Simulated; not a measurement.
MgTe (rock salt, space group No. 225) under volume change, the unnamed program at the HSE06 level (PAW), scaled uniformly.

| V (Å³/atom) | E − E(relaxed) (meV/atom) | P (GPa) | gap on the k-mesh (eV) |
|---|---|---|---|
| 23.738 | 39.1 | 5.79 | 1.15 |
| 24.521 | 16.4 | 3.55 | 1.13 |
| 25.303 | [?] | [?] | [?] |
| 26.086 | 0.0 | -0.01 | 1.08 |
| 26.868 | 3.5 | -1.41 | 1.06 |
| 27.651 | [?] | [?] | [?] |
| 28.434 | 28.8 | -3.65 | 1.01 |

**Question.** Some entries are withheld; supply them.

**Answer.** 
- 27.651, E − E(relaxed) (meV/atom): 13.4
- 27.651, P (GPa): -2.62
- 27.651, gap on the k-mesh (eV): 1.04
- 25.303, E − E(relaxed) (meV/atom): 3.9
- 25.303, P (GPa): 1.63
- 25.303, gap on the k-mesh (eV): 1.10

**Question.** What does a third-order Birch–Murnaghan fit give for V₀, B₀ and B′?

**Answer.** V₀ = 26.08 Å³/atom, B₀ = 50.6 GPa, B′ = 4.2.

**Question.** How does the gap respond to pressure near equilibrium?

**Answer.** dE_g/d ln V ≈ -0.8 eV, so dE_g/dP = −(dE_g/d ln V)/B₀ ≈ 15 meV/GPa (for the gap sampled on this mesh).

Space group Fm-3m (rock salt). The cell is a constructed one: a structure type filled with these elements; the Crystallography Open Database copy checked does not list it. COD files the formula under space group No. 186, so this cell is another polymorph or a model. Whether it is the stable phase at ambient conditions was not checked. Symmetry was held in the HSE06 relaxation; whether a distortion lowers the energy is not shown. Scalar-relativistic: spin–orbit coupling is off unless named, which matters more the heavier the elements.

Potentials: the later of the program's two PAW sets.
